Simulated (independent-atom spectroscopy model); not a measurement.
CeYIn₆: ion backscattering

Material: CeYIn₆, density 7.507 g/cm³ (from a DFT-relaxed cell). Calculated for a thin film: kinematic factor at the mean atomic weight, Rutherford cross section in the laboratory frame with L'Ecuyer screening, area = atoms × cross section. Energy loss, isotope splitting and nuclear resonances are left out, resolution is ideal, and atoms about as light as the ion give no peak.

Conditions: 2 MeV ⁴He ions, scattering angle 170°.

| energy (keV) | assignment | relative intensity | kinematic factor | cross section (b/sr) |
| --- | --- | --- | --- | --- |
| 1672 | Y | 10.6 | 0.8362 | 1.98 |
| 1741 | In | 100.0 | 0.8707 | 3.12 |
| 1786 | Ce | 23.3 | 0.8928 | 4.37 |
